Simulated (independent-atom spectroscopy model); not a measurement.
## X-ray reflectivity of NbN / HfO₂ / Sc / Si

Simulated: specular X-ray reflectivity by Parratt recursion with Névot-Croce roughness and Henke factors; no beam divergence or background; θ is the grazing angle of incidence, not 2θ. Photon energy 6930.3 eV; layers from the top.

```
layer  density (g/cm³)  thickness (nm)  roughness of its top (nm)
  NbN             7.75            3.64                       0.51
 HfO₂             9.02            2.45                       0.36
   Sc             2.92            1.88                       0.63
   Si             2.33       substrate                       0.58
```

```csv
θ (°),log₁₀ R
0.1,-0.02
0.15,-0.02
0.2,-0.04
0.25,-0.06
0.3,-0.16
0.35,-0.26
0.4,-0.37
0.45,-0.50
0.5,-0.65
0.55,-0.83
0.6,-1.03
0.65,-1.25
0.7,-1.51
0.75,-1.81
0.8,-2.16
0.85,-2.58
0.9,-3.07
0.95,-3.35
1,-3.20
1.05,-3.01
1.1,-2.89
1.15,-2.84
1.2,-2.84
1.25,-2.87
1.3,-2.94
1.35,-3.03
1.4,-3.14
1.45,-3.29
1.5,-3.45
1.55,-3.65
1.6,-3.87
1.65,-4.11
1.7,-4.33
1.75,-4.48
1.8,-4.51
1.85,-4.46
1.9,-4.39
1.95,-4.34
2,-4.32
2.05,-4.33
```

The reflectivity stays below one half from 0.4° on. Away from its ends the grid shows 2 minima deeper than 0.02 in log₁₀ R, and log₁₀ R is -4.3 at 2.05°.
